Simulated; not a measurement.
CrGe$_{2}$N$_{4}$:
```
CELL_PARAMETERS angstrom
      2.96399     0.00000     0.00000
     -1.48200     2.56689     0.00000
      0.00000     0.00000    41.00000
ATOMIC_POSITIONS crystal
  N  0.33333 0.66667 0.41083
  Ge 0.66667 0.33333 0.42682
  N  0.66667 0.33333 0.47261
  Cr 0.00000 0.00000 0.50000
  N  0.66667 0.33333 0.52739
  Ge 0.66667 0.33333 0.57318
  N  0.33333 0.66667 0.58917
```
The layer is periodic in x and y and isolated along z.

In-plane strain on the PBE-relaxed layer, atoms relaxed; DFT-PBE with PAW potentials. Strained cells keep their symmetry and size, so buckling under compression is not allowed; words on stability below refer to the unstrained layer.

```csv
strain x / y (%),ΔE (meV/atom),tension xx (N/m),tension yy (N/m),thickness (Å)
-4 / -4,63.0,-25.06,-25.06,7.49
-2 / -2,?,?,?,?
-1 / 0,1.4,-4.18,-1.33,7.33
0 / 0,0.0,-0.01,-0.01,7.31
1 / 0,1.4,3.96,1.30,7.29
2 / 2,14.0,9.90,9.90,7.24
4 / 4,?,?,?,?
```

Problem. Some entries are withheld; supply them.

Solution. 
- 4 / 4, ΔE (meV/atom): 53.8
- 4 / 4, tension xx (N/m): 18.20
- 4 / 4, tension yy (N/m): 18.20
- 4 / 4, thickness (Å): 7.17
- -2 / -2, ΔE (meV/atom): 15.2
- -2 / -2, tension xx (N/m): -11.64
- -2 / -2, tension yy (N/m): -11.64
- -2 / -2, thickness (Å): 7.40

Space group P-6m2 (MA2Z4 (prismatic core, outer Z over the empty site)-type). The layer was typed in or built on a layer type; whether it exists free-standing was not checked. The PBE relaxation kept the symmetry of its start; its stability against distortions is not shown here. The workflow began spin-polarised and lost its moments. The cell computed holds one magnetic atom, so no antiferromagnetic order was within reach.

Potentials: the later of the program's two PAW sets.
